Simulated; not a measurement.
LiF (zinc blende, space group No. 216) under volume change, plane-wave PAW PBEsol, scaled uniformly.

```json
[
 {"V (Å³/atom)": "9.118", "E − E(relaxed) (meV/atom)": "16.0", "P (GPa)": "6.20", "gap on the k-mesh (eV)": "8.19"},
 {"V (Å³/atom)": "9.419", "E − E(relaxed) (meV/atom)": "6.7", "P (GPa)": "3.79", "gap on the k-mesh (eV)": "8.01"},
 {"V (Å³/atom)": "9.720", "E − E(relaxed) (meV/atom)": "1.5", "P (GPa)": "1.74", "gap on the k-mesh (eV)": "7.83"},
 {"V (Å³/atom)": "10.020", "E − E(relaxed) (meV/atom)": "0.0", "P (GPa)": "-0.03", "gap on the k-mesh (eV)": "7.67"},
 {"V (Å³/atom)": "10.321", "E − E(relaxed) (meV/atom)": "[?]", "P (GPa)": "[?]", "gap on the k-mesh (eV)": "[?]"},
 {"V (Å³/atom)": "10.621", "E − E(relaxed) (meV/atom)": "[?]", "P (GPa)": "[?]", "gap on the k-mesh (eV)": "[?]"},
 {"V (Å³/atom)": "10.922", "E − E(relaxed) (meV/atom)": "11.9", "P (GPa)": "-3.93", "gap on the k-mesh (eV)": "7.24"}
]
```

Task: Fill in the missing entries.

Result: 
- 10.621, E − E(relaxed) (meV/atom): 5.6
- 10.621, P (GPa): -2.83
- 10.621, gap on the k-mesh (eV): 7.38
- 10.321, E − E(relaxed) (meV/atom): 1.5
- 10.321, P (GPa): -1.53
- 10.321, gap on the k-mesh (eV): 7.52

Task: What does a third-order Birch–Murnaghan fit give for V₀, B₀ and B′?

Result: V₀ = 10.02 Å³/atom, B₀ = 54.4 GPa, B′ = 4.2.

Task: How does the gap respond to pressure near equilibrium?

Result: dE_g/d ln V ≈ -5.3 eV, so dE_g/dP = −(dE_g/d ln V)/B₀ ≈ 97 meV/GPa (for the gap sampled on this mesh).

Space group F-43m (zinc blende). The start of the workflow was typed in or built on a structure type; neither database checked (COD, Materials Project) lists it. It is not the phase usual at ambient conditions (space group No. 225). Symmetry was held in the PBEsol relaxation; phonons on a q-mesh show no instability.

Potentials: the later of the program's two PAW sets.
